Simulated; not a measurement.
hypothetical Bi$_{2}$Te$_{3}$ (space group P-3m1)

```
Bi2Te3
1.0
    4.35190     0.00000     0.00000
   -2.17595     3.76886     0.00000
    0.00000     0.00000    10.56989
Bi Te
2 3
Cartesian
  0.00000   2.51257   2.02696
  2.17595   1.25629   8.54293
  0.00000   0.00000   0.00000
  0.00000   2.51257   6.81380
  2.17595   1.25629   3.75608
```

Computed with PBEsol (plane waves to 420 eV, PAW, scalar-relativistic). DFPT wavenumbers on a 10×10×4 k mesh, in cm⁻¹; i marks imaginary ones, q is in fractions of the reciprocal vectors of the cell shown, and the three acoustic modes at Γ are left out. The non-analytic (LO-TO) term is not included, so polar modes at Γ have their transverse values. The program warned that its band solver left a few bands short of their tolerance. Bi2Te3 was placed on the given prototype; in this space group it isn't among the measured cells at hand, so it is a hypothetical phase, unless it forms under other conditions; the measured ambient cells at hand have space group No. 166. Bi2Te3 was relaxed with its symmetry unable to fall. Spin-orbit coupling is left out, though Bi and Te are heavy.

Task: List the wavenumbers at Γ, M = (0.5, 0.0, 0.0), A = (0.0, 0.0, 0.5), L = (0.5, 0.0, 0.5), with degeneracies.

Result: 
```tsv
q	wavenumbers (cm⁻¹)
Γ	40 (×2), 61, 77 (×2), 101 (×2), 105 (×2), 110, 136, 142
M = (0.5, 0.0, 0.0)	31, 35, 49, 53, 54, 67, 82, 83, 96, 100, 102, 103, 106, 119, 129
A = (0.0, 0.0, 0.5)	11 (×2), 23, 38 (×2), 55, 75 (×2), 101 (×2), 106 (×2), 115, 141, 145
L = (0.5, 0.0, 0.5)	33, 35, 49, 51, 52, 68, 81, 86, 97, 99, 100, 102, 106, 117, 130
```
